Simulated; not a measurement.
Input file for the unnamed code:

Unnamed-code input:
```yaml
crystal:
  lattice:
    - [0.0, 3.219655273, 3.219655273]
    - [3.219655273, 0.0, 3.219655273]
    - [3.219655273, 3.219655273, 0.0]
  atoms:
    - { symbol: Ta, position: [0.25, 0.25, 0.25] }
    - { symbol: Ta, position: [0.75, 0.75, 0.75] }
    - { symbol: Ta, position: [0.5, 0.5, 0.5] }
    - { symbol: Os, position: [0.0, 0.0, 0.0] }
kpoints:
  mp_grid: { grid: [11, 11, 11] }
hamiltonian:
  xc: r2scan
  pseudopotentials: { kind: paw }
scf:
  occupations: { method: gaussian, width: 0.1 }
relax:
  f_tol: 0.01
  max_steps: 60
  cell: { stress_tol: 0.015 }
output: { eigenvalues: true }
```

Output (shortened):

```
Relaxation: its limit of steps is 60 (relax.max_steps)
Pseudopotentials: kind: paw
Pseudopotential: Ta, paw, valence charge 13
Pseudopotential: Os, paw, valence charge 16
Functional definition: r2SCAN
Crystal: 4 atoms, lattice volume = 66.751 Å³
Basis set: ecut = 500 eV, 1687 PW (Γ), exchange–correlation on 144×144×144 points (64 copies of the dense FFT grid, shifted against one another)
Bands: 33, of which v1, the nominal top of the filled ones, is band 28 counted from 1 (27 counted from 0)
Symmetry: 48 space group operations
Space group: Fm-3m (ITA 225), of the structure as read, at distance tolerance 4.1e-5 Å
k-points: 56 of 1331
PAW frozen core: Ta, regenerated for the run's functional
PAW frozen core: Os, regenerated for the run's functional
Initial wavefunctions: pseudopotential atomic-orbital guess
Eigensolver: davidson
Functional: x = r2scan, c = r2scan; τ floored in thin density (d = 2e-4 eV/Å³)
all-band conjugate gradients solve this SCF's bands
SCF 1 converged in 7 iterations: F = -41231.814261 eV  dr2 = 1.09e-8
relax step   1: F+E_penalty+E_count = -41231.81426075 eV  Δ(F+E_penalty+E_count) = +0.000e0 eV  max|allowed force component| = 9.252e-18 eV/Å  Δτ_max = 0.0000 Å  P = -0.220 GPa  Ω = 66.751 Å³  (7 SCF iters, dr2 threshold 1.00e-7 eV, accepted)
density extrapolation: transplant  |δρ|_rms = 4.904e-2 e/Å³  SAD shift = 3.875e-3 e/Å³
Crystal: 4 atoms, lattice volume = 66.510 Å³
Initial density: handed on by an earlier stage of this run
Initial wavefunctions: those handed on with the density
SCF 2 converged in 4 iterations: F = -41231.813997 eV  dr2 = 1.09e-7
relax step   2: F+E_penalty+E_count = -41231.81399659 eV  Δ(F+E_penalty+E_count) = +2.642e-4 eV  max|allowed force component| = 1.064e-16 eV/Å  Δτ_max = 0.0000 Å  P = +0.716 GPa  Ω = 66.510 Å³  energy of the carried Pulay correction = +1.074e-4 eV  (4 SCF …
density extrapolation: transplant  |δρ|_rms = 4.909e-2 e/Å³  SAD shift = 2.966e-3 e/Å³
Crystal: 4 atoms, lattice volume = 66.694 Å³
SCF 3 converged in 8 iterations: F = -41231.814325 eV  dr2 = 3.64e-13
relax step   3: F+E_penalty+E_count = -41231.81432513 eV  Δ(F+E_penalty+E_count) = -6.438e-5 eV  max|allowed force component| = 1.307e-16 eV/Å  Δτ_max = 0.0000 Å  P = -0.001 GPa  Ω = 66.694 Å³  energy of the carried Pulay correction = +2.525e-5 eV  (8 SCF iters, accepted)
Crystal: 4 atoms, lattice volume = 66.694 Å³
Initial wavefunctions: pseudopotential atomic-orbital guess (no wavefunctions were taken with the density)
SCF 4 converged in 4 iterations: F = -41231.814301 eV  dr2 = 1.38e-12
relax step   4: F+E_penalty+E_count = -41231.81430115 eV  Δ(F+E_penalty+E_count) = +2.398e-5 eV  max|allowed force component| = 1.596e-16 eV/Å  Δτ_max = 0.0000 Å  P = -0.001 GPa  Ω = 66.694 Å³  stress off target by 1.28e-3 GPa  SCF on the basis re-selected at …
SCF converged after 4 iterations
Stability not checked: this state was not tested for a lower state beside it, because too few of the mixer's solves of this state at the end of the SCF gave a …
Free energy (F): -41231.814301 eV
Harris-Foulkes:  -41231.814301 eV  (|F-HF|=7.28e-12)
Internal energy: -41231.806177 eV  (E = F + TS)
E sigma→0 (E₀):  -41231.810239 eV
Entropy (-TS):   -0.008125 eV (-2.031 meV/atom)
Fermi energy:    20.594039 eV
--- Per-component energies (eV) ---
  E_band       = -439.305786
  E_kinetic    = 1664.391123
  E_local      = -2516.540634  (includes V_loc(G=0)·N_el)
  E_nonlocal   = 44.070200
  E_hartree    = 938.552543
  E_xc         = -867.199225
  E_vxc        = -981.722390  (∫ρ·V_xc dr)
  E_paw        = -34308.418996  (= ΣΔE_a)
  E_vpaw       = -578.682749  (= ΣTr[D̂ρ^β])
  E_aug_tail   = 0.000093  (compensation charges beyond the density's cutoff)
  E_vtau       = 52.073447  (kinetic-family band-sum trace: ∫τ·v_τ [+ j·A + Jᵃ·Aᵃ] dr)
  E_ewald      = -6184.007427
  E_core_change = -2.653854  (= ΣΔE_core)
  E_smearing   = -0.008125  (= −TS)
  E_closure    = 0.000000  (closes the sum)
  Σ components = -41231.814301   (vs F -41231.814301, Δ=0.00e0)
--- Forces (eV/Å), atoms counted from 1 ---
  atom   1  Ta     0.00000000     0.00000000     0.00000000
  atom   2  Ta     0.00000000     0.00000000     0.00000000
  atom   3  Ta     0.00000000     0.00000000     0.00000000
  atom   4  Os     0.00000000     0.00000000     0.00000000
  max |Σ_I F_I| component: 3.70e-17 eV/Å
--- Stress (GPa, compression-positive) ---
       -0.001280       0.000000       0.000000
        0.000000      -0.001280       0.000000
        0.000000       0.000000      -0.001280
  P = ⅓ Tr σ = -0.0013 GPa (-0.013 kbar)
  The stress holds the Pulay correction. Without it, at fixed plane waves, as pw.x and ABINIT print it: P = -0.0725 GPa
  The stress includes an estimate of the error left by incomplete SCF convergence (largest component 0.0000 GPa).
--- Band table (eV; the first three rows and the last of 56) ---
  k-point 0: bands = ["-67.5346", "-48.7220", "-48.6682", "-48.0393", "-26.3080", "-26.3080", "-26.3080", "-14.7225", "-14.7225", "-14.7225", "-14.6973", "-14.6973", "-14.6973", "-13.8328", "-13.8328", "-13.8328", "11.3660", "15.3913", "15.3913", "17.5059", …
  k-point 1: bands = ["-67.5346", "-48.7203", "-48.6690", "-48.0404", "-26.3082", "-26.3082", "-26.3079", "-14.7855", "-14.7530", "-14.7530", "-14.6698", "-14.6698", "-14.6234", "-13.8452", "-13.8293", "-13.8293", "11.5173", "15.4867", "15.4867", "17.2932", …
  k-point 2: bands = ["-67.5346", "-48.7156", "-48.6712", "-48.0432", "-26.3085", "-26.3085", "-26.3077", "-14.8291", "-14.7920", "-14.7920", "-14.6388", "-14.6388", "-14.5578", "-13.8706", "-13.8198", "-13.8198", "11.9545", "15.7631", "15.7631", "16.9030", …
  k-point 55: bands = ["-67.5346", "-48.6878", "-48.6866", "-48.0574", "-26.3113", "-26.3084", "-26.3073", "-15.0508", "-14.8400", "-14.7590", "-14.7357", "-14.4568", "-14.4438", "-13.8709", "-13.8360", "-13.7519", "15.1042", "15.5160", "15.6735", "15.7051", …
  band table: 33 of 33 bands, residual norms ≤ 1.0e-3 eV
--- Relaxed structure (3 steps of the walk, 2 accepted, 1 SCFs on fresh bases) ---
  F+E_penalty+E_count = -41231.81430115 eV   max|allowed force component| = 1.596e-16 eV/Å   (the final SCF, on the basis selected at the relaxed cell)
to start a new deck from the relaxed geometry:
  cell:  # Å, volume = 66.6943 Å³
    - [0.0, 3.2187429042544093, 3.2187429042544093]
    - [3.2187429042544093, 0.0, 3.2187429042544093]
    - [3.2187429042544093, 3.2187429042544093, 0.0]
  atoms:
    - { symbol: Ta, position: [0.24999999999999997, 0.24999999999999997, 0.24999999999999997] }
    - { symbol: Ta, position: [0.7499999999999999, 0.7499999999999999, 0.7499999999999999] }
    - { symbol: Ta, position: [0.49999999999999994, 0.49999999999999994, 0.49999999999999994] }
    - { symbol: Os, position: [0.0, 0.0, 0.0] }
```

Cost: around 50 core-seconds (rough) on shared cores.

The workflow started from a Materials Project entry (that database holds measured and hypothetical structures alike); the Crystallography Open Database copy checked does not list it. With Ta and Os taken as one species the cell has the higher symmetry Im-3m, so it may be an ordered model of a mixed-site phase. Whether it is the stable phase at ambient conditions was not checked. The cell was relaxed with r²SCAN under the symmetry of its start; whether a distortion lowers the energy is not shown. The run is not spin-polarised. Scalar-relativistic: spin–orbit coupling is off unless named, which matters more the heavier the elements.

Potentials: the later of the program's two PAW sets.

The unnamed code is a plane-wave DFT program.
